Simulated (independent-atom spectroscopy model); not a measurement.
X-ray reflectivity of AlAs / InP

Calculated: specular X-ray reflectivity by Parratt recursion with Névot-Croce roughness and Henke factors; no beam divergence or background; θ is the grazing angle of incidence, not 2θ. Photon energy 8047.8 eV; layers from the top.

```tsv
layer	density (g/cm³)	thickness (nm)	roughness of its top (nm)
AlAs	3.43	52.8	0.58
InP	4.81	substrate	0.71
```

```csv
θ (°),log₁₀ R
0.07,-0.01
0.09,-0.01
0.11,-0.01
0.13,-0.01
0.15,-0.02
0.17,-0.02
0.19,-0.03
0.21,-0.04
0.23,-0.05
0.25,-0.13
0.27,-0.34
0.29,-2.42
0.31,-0.67
0.33,-2.26
0.35,-1.20
0.37,-1.41
0.39,-2.37
0.41,-1.67
0.43,-1.72
0.45,-2.46
0.47,-2.22
0.49,-1.97
0.51,-2.32
0.53,-2.89
0.55,-2.37
0.57,-2.33
0.59,-2.82
0.61,-3.02
0.63,-2.59
0.65,-2.66
0.67,-3.20
0.69,-3.18
0.71,-2.83
0.73,-2.95
0.75,-3.50
0.77,-3.37
0.79,-3.06
0.81,-3.19
0.83,-3.73
0.85,-3.57
0.87,-3.28
0.89,-3.41
0.91,-3.93
0.93,-3.77
0.95,-3.49
0.97,-3.61
0.99,-4.11
1.01,-3.99
1.03,-3.69
1.05,-3.80
1.07,-4.26
1.09,-4.20
1.11,-3.89
1.13,-3.97
1.15,-4.41
1.17,-4.41
1.19,-4.09
1.21,-4.13
1.23,-4.54
1.25,-4.62
```

The reflectivity stays below one half from 0.27° on. Away from its ends the grid shows 13 minima deeper than 0.02 in log₁₀ R, and log₁₀ R is -4.6 at 1.25°.
